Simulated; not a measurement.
# ZrHg: stiffness from a series of strains

```
CELL_PARAMETERS angstrom
3.14700 0.00000 0.00000
0.00000 3.14700 0.00000
0.00000 0.00000 4.17000
ATOMIC_POSITIONS crystal
Zr 0.50000 0.50000 0.50000
Hg 0.00000 0.00000 0.00000
```

Atom numbers follow the list: Zr1, Hg2.

The cell is COD entry 1522699, as deposited and not checked against the literature; nothing was relaxed.

Spin–orbit coupling is left out, though it moves levels of the heavy atoms by tenths of an eV or more.

Method: DFT, PBEsol, all-electron LAPW, scalar-relativistic.

The runs use a Γ-centred 13×13×10 k mesh, Fermi–Dirac smearing of 0.03 eV, basis error target 0.5 meV/atom, no spin polarisation.

The strain is applied along the Cartesian axes of the cell as listed (the other components stay zero). Fractional coordinates are held (clamped ions).

σ is the change of stress from the unstrained cell, whose pressure is -0.63 GPa (positive in compression); in σ tension is positive, so slopes are stress–strain coefficients at that pressure. In a metal the k mesh adds noise.

Only quantities that a quadratic follows smoothly over the whole series are listed; rougher ones are left out.

```
    εzz  σzz (GPa)  σxx (GPa)
-0.0200      -3.25      -2.40
 0.0000       0.00       0.00
 0.0100       1.59       1.02
 0.0200       3.15       1.94
```

**Question.** Fit the series and read off the stiffness at zero strain.

**Answer.** Least-squares fits y = p0 + p1 x + p2 x² to the rows give σzz (GPa): p1 = 160, p2 = -130; σxx (GPa): p1 = 108, p2 = -570. So C33 = 160 GPa and C13 = 108 GPa, for these axes.

**Question.** One run, at εzz = -0.0100, is withheld. Predict its row.

**Answer.** The fits give -1.61, -1.14; the run gave -1.60, -1.15.

Cost: 5 timed runs behind this (inputs of 2 atoms) took 46 to 81 s of wall time each (median 48 s), on one thread of Intel Xeon Platinum 8259CL (Skylake/Cascade Lake) or Intel Xeon Platinum 8488C (Sapphire Rapids). Launch command: `dft run input.yaml --threads 1 --pin off --max-ram 3072MiB --backend cpu --events-out ev --progress --plain --runs-dir out`. The hosts were shared with other jobs. The program was a development build.
